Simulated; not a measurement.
TeMo:
```cif
data_MoTe
_chemical_formula_sum 'Mo1 Te1'
_space_group_name_H-M_alt 'P 1'
_space_group_IT_number 1
_cell_length_a 3.88101
_cell_length_b 3.88101
_cell_length_c 3.88101
_cell_angle_alpha 60.000
_cell_angle_beta 60.000
_cell_angle_gamma 60.000
loop_
_space_group_symop_operation_xyz
  'x, y, z'
loop_
_atom_site_label
_atom_site_type_symbol
_atom_site_fract_x
_atom_site_fract_y
_atom_site_fract_z
_atom_site_occupancy
Mo1 Mo 0.00000 0.00000 0.00000 1
Te1 Te 0.50000 0.50000 0.50000 1
```

Relaxed with PBEsol.

Q: Decompose the optical modes at the zone centre into irreducible representations, and say which are infrared and Raman allowed.

A: Point group m-3m: Γ_opt = T1u. Infrared: T1u. Raman: none.

Q: Assign frequencies (DFPT, PBEsol (plane waves, PAW)).

A: T1u 125 cm⁻¹.

Space group Fm-3m (rock salt). The start of the workflow was typed in or built on a structure type; neither database checked (COD, Materials Project) lists it. Its standing as an ambient phase is unchecked. The cell was relaxed with PBEsol under the symmetry of its start. At this level the phase is mechanically unstable. No spin polarisation was allowed. Its formation energy is positive at this level, so the cell may be metastable or incomplete. As this level gives no gap, phonon frequencies hold no LO–TO term and depend on the k-mesh and smearing (Fermi–Dirac, 0.1 eV here). Spin–orbit coupling is left out wherever it is not named.

Potentials: the earlier of the program's two PAW sets. The files were generated under PBE; for other functionals the program regenerates the frozen cores, and for LDA and PBEsol the local potential too.
